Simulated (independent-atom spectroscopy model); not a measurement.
Simulated: specular X-ray reflectivity by Parratt recursion with Névot-Croce roughness and Henke factors; no beam divergence or background; θ is the grazing angle of incidence, not 2θ. Photon energy 8047.8 eV (λ = 1.5406 Å).

Question: A film of Co lies on Al₂O₃ (density 3.95 g/cm³, roughness 0.93 nm). What thickness, density and surface roughness give this curve?

(θ (°), log₁₀ R): (0.090, -0.03), (0.130, -0.05), (0.170, -0.07), (0.210, -0.09), (0.250, -0.12), (0.290, -0.16), (0.330, -0.24), (0.370, -0.48), (0.410, -0.91), (0.450, -1.08), (0.490, -1.53), (0.530, -1.53), (0.570, -1.67), (0.610, -2.07), (0.650, -2.03), (0.690, -2.04), (0.730, -2.35), (0.770, -2.50), (0.810, -2.39), (0.850, -2.51), (0.890, -2.80), (0.930, -2.79), (0.970, -2.73), (1.010, -2.89), (1.050, -3.10), (1.090, -3.05), (1.130, -3.04), (1.170, -3.20), (1.210, -3.34), (1.250, -3.30), (1.290, -3.31), (1.330, -3.44), (1.370, -3.54), (1.410, -3.52), (1.450, -3.54), (1.490, -3.65), (1.530, -3.73), (1.570, -3.72), (1.610, -3.75), (1.650, -3.84), (1.690, -3.90), (1.730, -3.91), (1.770, -3.94), (1.810, -4.01), (1.850, -4.06), (1.890, -4.07), (1.930, -4.11), (1.970, -4.16), (2.010, -4.20), (2.050, -4.23)

Answer: The curve was made with thickness 27 nm, density 7.57 g/cm³ and roughness 0.12 nm. In a fit the fringe spacing fixes the thickness, the fringe contrast, and the critical angle where the film's is the higher one, the density, and the decay at high angle the roughness. Three successive clear minima on this grid, from 1.05° to 1.37°, give λ/(2Δsin θ) ≈ 28 nm without a refraction correction.
